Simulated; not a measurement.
Starting cell, Mg₂Si (antifluorite type, space group Fm-3m):

```
Mg2Si
1.0
    0.00000     6.36484     6.36484
    3.18242     3.18242     6.36484
    3.18242     3.18242     0.00000
Si Mg
2 4
Direct
  0.00000   0.00000   0.00000
  0.50000   0.00000   0.00000
  0.00000   0.25000   0.25000
  0.50000   0.25000   0.25000
  0.00000   0.75000   0.75000
  0.50000   0.75000   0.75000
```

The atoms are displaced by Q × the pattern below (from a DFPT mode at X = (0.5, 0.5, 0.0), largest move 1; Q in Å), at fixed cell. (q is in reciprocal vectors of the primitive cell; the cell shown is doubled to hold the pattern.)

```json
[
 {"atom": "Mg3", "x": "0.000", "y": "0.000", "z": "-1.000"},
 {"atom": "Mg4", "x": "0.000", "y": "0.000", "z": "1.000"},
 {"atom": "Mg5", "x": "0.000", "y": "0.000", "z": "-1.000"},
 {"atom": "Mg6", "x": "0.000", "y": "0.000", "z": "1.000"}
]
```

Atoms not listed stay in place.

All values below come from PBE (plane waves to 420 eV, PAW, scalar-relativistic). k mesh 9×9×9 (Γ-centred), Fermi-Dirac smearing 0.05 eV. The energy includes the smearing's −TS. Stress and pressure are positive under compression. Mg2Si was relaxed with its symmetry unable to fall. ΔE is measured from the undisplaced structure.

```
Q (Å)   ΔE (meV/cell)  −dE/dQ from forces (eV/Å)  P (GPa)
------  -------------  -------------------------  -------
-0.180          132.1                      1.473     0.51
-0.150              ?                      1.225     0.35
-0.120           58.6                      0.979     0.23
-0.090           33.0                      0.733     0.13
-0.060              ?                      0.488     0.06
-0.030            3.7                      0.244     0.01
0.000             0.0                      0.000     0.00
0.030             3.7                     -0.244     0.01
0.060               ?                     -0.488     0.06
0.090            33.0                     -0.733     0.13
0.120            58.6                     -0.979     0.23
0.150               ?                     -1.225     0.35
0.180           132.1                     -1.473     0.51
```

Complete the blanks.


- -0.150, ΔE (meV/cell): 91.7
- -0.060, ΔE (meV/cell): 14.6
- 0.060, ΔE (meV/cell): 14.6
- 0.150, ΔE (meV/cell): 91.7

(For displaced atoms, the force is minus the slope of the energy, and its curvature is a force constant, which sets phonon frequencies.)
